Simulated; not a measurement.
Ni$_{2}$Si (Co2Si type, space group Pnma)

```
Ni2Si
1.0
    5.01985     0.00000     0.00000
    0.00000     3.73130     0.00000
    0.00000     0.00000     7.07663
Ni Si
8 4
Direct
  0.54070   0.25000   0.79598
  0.04070   0.25000   0.70402
  0.45930   0.75000   0.20402
  0.95930   0.75000   0.29598
  0.16955   0.25000   0.06030
  0.66955   0.25000   0.43970
  0.83045   0.75000   0.93970
  0.33045   0.75000   0.56030
  0.71295   0.25000   0.11462
  0.21295   0.25000   0.38538
  0.28705   0.75000   0.88538
  0.78705   0.75000   0.61462
```

The slice is a (001) plane (indices of the conventional cell) through the point (0.787, 0.750, 0.615) (fractional), spanned by u = [010] and v = [100] in vectors of this cell: u (3.73 Å) and v (5.02 Å, at 90° to u). It covers one period; positions are fractions (u, v).

Computed with PBE (plane waves to 420 eV, PAW, scalar-relativistic). k mesh 8×10×6. These are valence fields of a PAW run, semicore shells included where kept as valence: close to a nucleus they are smooth pseudo fields. Ni2Si is run without spin polarisation. Ni2Si was relaxed with its symmetry unable to fall. Relaxed Ni2Si has the space group of a phase filed in the COD or a table of measured cells, and wasn't matched to it further.

Three fields on this plane, each scaled to ten steps between its own extremes (0 low, 9 high; the total valence density on a logarithmic scale, the potential cut 8 eV below its top; x marks points blanked near nuclei; v = 0 in the bottom row):

Map A
```
|xxxx86544568xxx|
|xxxx76544567xxx|
|xxx7654444567xx|
|987644444444678|
|997533333333579|
|xx953211112369x|
|xxxx41000014xxx|
|xxxx52000025xxx|
|xxxx62100126xxx|
|xxxx63222236xxx|
|xxxx64455446xxx|
|xxx7568xx8657xx|
|765569xxxx96556|
|33347xxxxxx7433|
|44457xxxxxx7544|
|66668xxxxxx8666|
|xxx889xxxx988xx|
|xxxx88899888xxx|
|xxxx87655678xxx|
|xxxxx654456xxxx|
```

Map B
```
|xxxx05777750xxx|
|xxxx26666762xxx|
|xxx0576666750xx|
|002577766777520|
|124788777788742|
|xx158888888851x|
|xxxx68999986xxx|
|xxxx58999985xxx|
|xxxx48999984xxx|
|xxxx48888884xxx|
|xxxx57766775xxx|
|xxx4653xx3564xx|
|345652xxxx25654|
|67774xxxxxx4777|
|55663xxxxxx3665|
|00243xxxxxx3420|
|xxx021xxxx120xx|
|xxxx14311341xxx|
|xxxx04666640xxx|
|xxxxx577775xxxx|
```

Map C
```
|xxxx96322369xxx|
|xxxx85211258xxx|
|xxx9742112479xx|
|998753211235789|
|444432111123444|
|xx012210012210x|
|xxxx01100110xxx|
|xxxx01111110xxx|
|xxxx01111110xxx|
|xxxx02222220xxx|
|xxxx12111121xxx|
|xxx1210xx0121xx|
|001210xxxx01210|
|22220xxxxxx0222|
|55431xxxxxx1345|
|77752xxxxxx2577|
|xxx851xxxx158xx|
|xxxx83100138xxx|
|xxxx96311369xxx|
|xxxxx742247xxxx|
```

Q: Assign the maps to these fields: electron localisation function (ELF); valence electron density; electrostatic potential energy of an electron, from the cell's mean.

A: A is the valence electron density; B is the electrostatic potential energy of an electron, from the cell's mean; C is the electron localisation function (ELF).
